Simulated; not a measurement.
Computed with an electronic-structure code (plane waves, PAW, 420 eV cutoff): LDA, scalar-relativistic, collinear spin, Γ-centred 8×8×8 mesh, 0.05 eV Gaussian smearing; PAW files: the program's generated set soft_2.

The calculation on XBi, where X is one element, gave:

```yaml
Space_group: Fm-3m (No. 225)
Conventional_cell: a = 6.261 Å, b = 6.261 Å, c = 6.261 Å, α = 90.00°, β = 90.00°, γ = 90.00°
Volume: 30.67 Å³/atom
Band_gap: zero (metallic)
Density_of_states_at_the_Fermi_level: about 0.2 states/(eV·atom)
Magnetic_state: ferromagnetic (the only order tried)
Site_spin_moments: X 6.72 μB
Spin_moment_of_the_cell: 6.95 μB
f_electrons_orthogonalised_atomic_orbitals: X 7.21
```

Sites: X on 4b, Bi on 4a.

Q: Which element is X?
A. Ac
B. Pa
C. Th
D. Cm

A: D. X is Cm, so the compound is CmBi.

The compound is reported in the structure type of the start.

Without a U the 5f levels of Cm lie too near the Fermi level, so their share of the states there, and what hangs on it, is overstated. Spin–orbit coupling, which matters for such heavy elements, is left out. The run wasn't fully tested for a lower electronic state. Site moments are of spin, integrated over atomic spheres. Only parallel moments were tried, so the real magnetic order may be another.

Run time: the run behind this (2 atoms in its input, 3 SCF iterations) took 13 s of wall time on 4 threads (processor not recorded). Command: `dft run input.yaml --threads 4 --pin off --max-ram 4096MiB --backend cpu --events-out ev --progress --plain --runs-dir out`. The program was a development build.
